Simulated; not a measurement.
BaS (rock salt, Fm-3m) at seven volumes, the unnamed program at the HSE06 level (PAW), scaled uniformly. One row is withheld.

```json
[
 {"V (Å³/atom)": "29.934", "P (GPa)": "5.14", "gap on the k-mesh (eV)": "2.96"},
 {"V (Å³/atom)": "30.921", "P (GPa)": "3.14", "gap on the k-mesh (eV)": "3.03"},
 {"V (Å³/atom)": "31.908", "P (GPa)": "1.44", "gap on the k-mesh (eV)": "3.08"},
 {"V (Å³/atom)": "32.895", "P (GPa)": "0.00", "gap on the k-mesh (eV)": "3.13"},
 {"V (Å³/atom)": "33.882", "P (GPa)": "-1.22", "gap on the k-mesh (eV)": "3.17"},
 {"V (Å³/atom)": "34.868", "P (GPa)": "?", "gap on the k-mesh (eV)": "?"},
 {"V (Å³/atom)": "35.855", "P (GPa)": "-3.14", "gap on the k-mesh (eV)": "3.23"}
]
```

Task: Fit the shown pressures and predict the withheld one.

Result: P = (3/2)B₀(x^(7/2) − x^(5/2))[1 + (3/4)(B′ − 4)(x − 1)] with x = (V₀/V)^(2/3). Least squares on the six rows gives V₀ = 32.896 Å³/atom, B₀ = 44.1 GPa, B′ = 4.45. At V = 34.868, x = 0.9619 and P = -2.26 GPa. The run itself gave -2.26 GPa.

Task: Do the same for the gap.

Result: A parabola in y = ln(V/V₀) gives E_g = 3.13 + (1.5)y + (-3)y² eV; at y = 0.0582 that is 3.20 eV. The run gave 3.20 eV.

Symmetry was held in the HSE06 relaxation. Scalar-relativistic: spin–orbit coupling is off unless named, which matters more the heavier the elements.

Potentials: the later of the program's two PAW sets.
